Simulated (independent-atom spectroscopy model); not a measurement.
# X-ray reflectivity of GaN / SiO₂

Model calculation of the specular X-ray reflectivity by Parratt recursion with Névot-Croce roughness and Henke factors; no beam divergence or background; θ is the grazing angle of incidence, not 2θ. Photon energy 8047.8 eV; layers from the top.

```tsv
layer	density (g/cm³)	thickness (nm)	roughness of its top (nm)
GaN	5.6	15.7	0.94
SiO₂	2.2	substrate	0.76
```

```
θ (°)  log₁₀ R
  0.1    -0.01
 0.15    -0.01
  0.2    -0.02
 0.25    -0.04
  0.3    -0.12
 0.35    -0.42
  0.4    -1.41
 0.45    -1.93
  0.5    -1.57
 0.55    -1.77
  0.6    -2.38
 0.65    -3.46
  0.7    -2.75
 0.75    -2.58
  0.8    -2.77
 0.85    -3.32
  0.9    -4.55
 0.95    -3.74
    1    -3.46
 1.05    -3.55
  1.1    -3.97
 1.15    -5.06
  1.2    -4.92
 1.25    -4.35
  1.3    -4.31
 1.35    -4.58
  1.4    -5.28
 1.45    -6.87
  1.5    -5.35
 1.55    -5.13
  1.6    -5.26
 1.65    -5.70
  1.7    -6.78
 1.75    -6.53
  1.8    -6.05
 1.85    -6.03
  1.9    -6.30
 1.95    -6.89
    2    -7.54
 2.05    -7.06
```

The reflectivity stays below one half from 0.35° on. Away from its ends the grid shows 7 minima deeper than 0.02 in log₁₀ R, and log₁₀ R is -7.1 at 2.05°.
